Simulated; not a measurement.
All-electron card of SnC

```xyz
2
Lattice="0.0000 2.3996 2.3996 2.3996 0.0000 2.3996 2.3996 2.3996 0.0000" Properties=species:S:1:pos:R:3 pbc="T T T"
Sn    0.0000    0.0000    0.0000
C     2.3996    2.3996    2.3996
```

Atom numbers follow the list: Sn1, C2.

The structure comes from a relaxation in the same program, started in the rocksalt type, and has space group Fm-3m. Whether it is a known phase or the ground state wasn't checked.

No spin–orbit coupling, which matters for the heavy atoms here.

Theory: DFT, PBE, all-electron LAPW, scalar-relativistic.

Settings: a Γ-centred 13×13×13 k mesh, Fermi–Dirac smearing of 0.05 eV, basis error target 0.25 meV/atom, no spin polarisation.

```json
{"Pressure at this cell": "-0.3 kbar", "Volume per atom": "13.82 Å³"}
```

Q: Give the computed value. Löwdin charges (with 0.05 e of the cell spilling out of the atomic basis, so their sizes and signs hang on that basis).

A: Sn1 0.96, C2 -0.91 e.

Q: Predict this quantity. Band gap.

A: none: bands cross the Fermi level, a metal.

Q: Density of states at the Fermi level (0.2 eV bin): what does the calculation give?

A: 0.89 states/eV per cell.

Run time: the run behind this (2 atoms in its input) took 30 s of wall time on one thread (processor not recorded). The command was `dft run input.yaml --threads 1 --pin off --max-ram 2048MiB --backend cpu --events-out ev --progress --plain --runs-dir out`. The program was a development build.
